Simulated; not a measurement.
Os:
```
CELL_PARAMETERS angstrom
      2.55925     0.00000     0.00000
     -1.27963     2.21638     0.00000
      0.00000     0.00000    26.00000
ATOMIC_POSITIONS crystal
  Os 0.00000 0.00000 0.50000
```
The run is spin-polarised; directions of the spins, atom by atom: ↑.
The layer is periodic in x and y and isolated along z.

In-plane strain on the PBE-relaxed layer, atoms relaxed; PBE in a plane-wave PAW code. Strained cells keep their symmetry and size, so buckling under compression is not allowed; words on stability below refer to the unstrained layer.

```tsv
strain x / y (%)	ΔE (meV/atom)	tension xx (N/m)	tension yy (N/m)	work function (eV)
-4 / -4	?	?	?	?
-2 / -2	47.9	-7.17	-7.17	5.95
-1 / 0	?	?	?	?
0 / 0	0.0	0.00	0.00	5.93
1 / 0	3.5	1.96	1.01	5.93
2 / 2	41.0	5.46	5.46	5.91
4 / 4	152.3	9.59	9.59	5.89
```

Question: Fill in the missing entries.

Answer: 
- -4 / -4, ΔE (meV/atom): 206.3
- -4 / -4, tension xx (N/m): -16.22
- -4 / -4, tension yy (N/m): -16.22
- -4 / -4, work function (eV): 5.96
- -1 / 0, ΔE (meV/atom): 3.9
- -1 / 0, tension xx (N/m): -2.23
- -1 / 0, tension yy (N/m): -1.05
- -1 / 0, work function (eV): 5.94

Space group P6/mmm (flat triangular-type). The layer was typed in or built on a layer type; whether it exists free-standing was not checked. It is flat by the symmetry kept. The PBE relaxation kept the symmetry of its start; its stability against distortions is not shown here. Spin order of the final state: ferromagnetic, chosen from 2 collinear starts compared on coarse meshes (ties went to the first, and starts can fall back to one state), not a proven ground state. Spin–orbit coupling is left out wherever it is not named.

Potentials: the later of the program's two PAW sets.
